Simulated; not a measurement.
WO₃ in space group P2_1/c (No. 14; W on 4e, O on 4e, O on 4e, O on 4e), PBEsol (plane waves, PAW). The conduction-band minimum lies at Γ, with 1 equivalent valley. Second derivatives d²E/dk² of the lowest band at one valley (eV·Å²), along Cartesian directions:

```
direction  d²E/dk²
---------  -------
[100]       0.2718
[010]        27.02
[001]        34.99
[110]        13.65
[101]        18.21
[011]        31.00
```

Problem. Find the principal effective masses, the density-of-states mass and the conductivity mass.

Solution. Off-diagonal terms follow from H_xy = H[110] − (H_xx + H_yy)/2, and m*/mₑ = 7.620 eV·Å² over each eigenvalue: 0.22, 0.28, 29. One valley's DOS mass (m₁m₂m₃)^(1/3) = 1.2, conductivity mass 3/(Σ 1/mᵢ) = 0.37 mₑ.

Problem. What effective density of states Nc follows at 300 K for parabolic valleys?

Solution. Nc = 2.509e19 × 1 × (1.2)^(3/2) ≈ 3.3e19 cm⁻³.

The workflow started from a Materials Project entry (that database holds measured and hypothetical structures alike); the Crystallography Open Database files this formula in space group No. 14, but the cells were not matched. Whether it is the stable phase at ambient conditions was not checked. The cell was relaxed with PBEsol under the symmetry of its start; its stability against distortions is not shown here. No spin polarisation was allowed. No Hubbard U is applied. Scalar-relativistic: spin–orbit coupling is off unless named, which matters more the heavier the elements.

Potentials: the later of the program's two PAW sets.

Edges and masses are those of Kohn–Sham bands, whose gap is no quasiparticle gap.
